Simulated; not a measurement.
CdTe (rock salt)

```
CELL_PARAMETERS angstrom
      0.00000     2.96575     2.96575
      2.96575     0.00000     2.96575
      2.96575     2.96575     0.00000
ATOMIC_POSITIONS crystal
  Cd 0.50000 0.50000 0.50000
  Te 0.00000 0.00000 0.00000
```

The slice is a {111} plane (indices of the conventional cell) through the point (0.000, 0.000, 0.000) (fractional), spanned by u = [100] and v = [-1 2 0] in vectors of this cell: u (4.19 Å) and v (7.26 Å, at 90° to u). It covers one period; positions are fractions (u, v).

These are LDA (plane waves to 420 eV, PAW, scalar-relativistic) values and carry that method's errors. k mesh 14×14×14. These are valence fields of a PAW run, semicore shells included where kept as valence: close to a nucleus they are smooth pseudo fields. CdTe was relaxed with its symmetry unable to fall. Spin-orbit coupling is left out, though Te is heavy. The relaxation of CdTe began in Pnma and ended in this group. This is one of several known forms of CdTe; the measured ambient cells at hand have space group No. 216.

Task: Sketch the electrostatic potential energy of an electron, from the cell's mean on this plane as a map.

Result: 
```
|xxxxxxxx::##@@@@@@##::xxxxxx|
|xxxxxx  ==%%@@@@@@%%==  xxxx|
|xxxx  --##@@@@@@@@@@##--  xx|
|..::++##@@@@@@@@@@@@@@##++::|
|####%%@@@@@@@@@@@@@@@@@@%%##|
|@@@@@@@@@@@@@@@@@@@@@@@@@@@@|
|@@@@@@@@@@%%######%%@@@@@@@@|
|@@@@@@@@##++::..::++##@@@@@@|
|@@@@@@##--  xxxxxx  --##@@@@|
|@@@@%%==  xxxxxxxxxx  ==%%@@|
|@@@@##::xxxxxxxxxxxxxx::##@@|
|@@@@##  xxxxxxxxxxxxxx  ##@@|
|@@@@##::xxxxxxxxxxxxxx::##@@|
|@@@@%%==  xxxxxxxxxx  ==%%@@|
|@@@@@@##--  xxxxxx  --##@@@@|
|@@@@@@@@##++::..::++##@@@@@@|
|@@@@@@@@@@%%######%%@@@@@@@@|
|@@@@@@@@@@@@@@@@@@@@@@@@@@@@|
|####%%@@@@@@@@@@@@@@@@@@%%##|
|..::++##@@@@@@@@@@@@@@##++::|
|xxxx  --##@@@@@@@@@@##--  xx|
|xxxxxx  ==%%@@@@@@%%==  xxxx|
|xxxxxxxx::##@@@@@@##::xxxxxx|
|xxxxxxxx  ##@@@@@@##  xxxxxx|
```
Scale: ten equal steps from -3.00 (start of ' ') to 5.48 (end of '@'), in the order ' .:-=+*#%@'. Values: electrostatic potential energy of an electron, from the cell's mean, in eV. The map has 14 points along u (two characters each, u = 0 at the left) and 24 along v (v = 0 in the bottom row). Points within 1 Å of a nucleus are blanked (x), as the pseudised field means little there. Values under -3 eV are set to -3. The zero, the cell's mean, hangs on the PAW cores.
